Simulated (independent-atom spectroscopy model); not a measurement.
# Data sheet for Na₂MoO₄ from an independent-atom model

Density 3.62 g/cm³ (from a cell in the Crystallography Open Database); formula mass 206 g/mol; mass fractions Na 22.3 %, Mo 46.6 %, O 31.1 %.

**X-ray fluorescence.** Calculated with the Sherman equation for a thick sample under monochromatic light: primary fluorescence only, ideal detector. Only a fixed set of main lines is modelled (Kα, Kβ; from Sc Lℓ, Lη, Lα, Lβ1-4,6,15, Lγ1-3; from Gd Mα and Mβ, which are rough), and Siegbahn partners within 80 eV are merged at their weighted mean. Lines under 1 keV or 0.3 % are left out.

Conditions: 30 keV photons, incidence 45°, take-off 45° from the surface.

| energy (keV) | assignment | relative intensity | depth (μm) |
| --- | --- | --- | --- |
| 17.374 | Mo Kα2 | 52.1 | 84 |
| 17.479 | Mo Kα1 | 100.0 | 84 |
| 19.601 | Mo Kβ1,3 | 28.9 | 95 |
| 19.965 | Mo Kβ2 | 4.4 | 97 |

The depth is the 1/e sampling depth of each line in this geometry.

**Photoelectron survey.** Peak areas are calculated for a homogeneous solid (computed cross sections, dipole angular factors, TPP-2M paths, tabulated binding energies of the elements, no chemical shifts). The TPP-2M gap parameter is set to 0, which shortens the paths if the solid is an insulator. Listed are full shells bound by more than 14 eV, with kinetic energy above 150 eV and area above 1 % of the strongest (a doublet is listed only if both partners pass the cuts on binding and kinetic energy, and then whole if its stronger partner passes 1 %); Auger lines and the 2s levels of N, O and F are left out, and shallow levels are bands in real solids.

Conditions: photon energy 1486.7 eV, 54.7° between source and analyser.

| binding energy (eV) | assignment | relative intensity |
| --- | --- | --- |
| 30.5 | Na 2p | 4.6 |
| 35.5 | Mo 4p3/2 | 10.2 |
| 37.6 | Mo 4p1/2 | 5.3 |
| 63.2 | Mo 4s | 5.1 |
| 63.5 | Na 2s | 9.9 |
| 227.9 | Mo 3d5/2 | 58.9 |
| 231.1 | Mo 3d3/2 | 40.5 |
| 394.0 | Mo 3p3/2 | 57.1 |
| 411.6 | Mo 3p1/2 | 28.8 |
| 506.3 | Mo 3s | 21.0 |
| 532.0 | O 1s | 100.0 |
| 1070.8 | Na 1s | 81.7 |

**Core-loss edges.** Calculated core-loss signals from Born partial cross sections, each subshell integrated from its own tabulated edge; fine structure, white lines and giant resonances are missing. Listed are K, p, d and f edges from 35 to 3200 eV; where a pair is split by more than 0.35 of the window only the lower edge is given, and overlap of windows is ignored.

Conditions: 300 keV beam, collection semi-angle 20 mrad, window 50 eV.

```csv
edge (eV),assignment,relative intensity,cross section (b)
36,"Mo N2,3",100.0,105000
228,"Mo M4,5",9.0,9460
394,Mo M3,1.2,1240
532,O K,3.5,908
1071,Na K,0.36,190
2520,Mo L3,0.046,48.2
```

**Electron-excited X-ray lines.** Simulated for a thin foil from relativistic binary-encounter-Bethe cross sections with tabulated yields, Coster-Kronig feeding and branching; no absorption or detector response. Only a fixed set of main lines is modelled (Kα, Kβ; from Sc Lℓ, Lη, Lα, Lβ1-4,6,15, Lγ1-3; from Gd Mα and Mβ, which are rough), and Siegbahn partners within 80 eV are merged at their weighted mean. Lines under 0.5 % are left out.

Conditions: 120 keV beam, spectrum up to 20 keV.

```
energy (keV)  assignment  relative intensity
       0.525     O Kα1,2               100.0
       1.041    Na Kα1,2                68.1
       2.016       Mo Lℓ                 1.9
       2.120       Mo Lη                0.58
       2.293    Mo Lα1,2                51.2
       2.395      Mo Lβ1                18.4
       2.467    Mo Lβ3,4                 4.1
       2.518   Mo Lβ2,15                 1.7
       2.623      Mo Lγ1                0.63
       2.831    Mo Lγ2,3                0.64
      17.374      Mo Kα2                 6.5
      17.479      Mo Kα1                12.4
      19.601    Mo Kβ1,3                 3.2
```
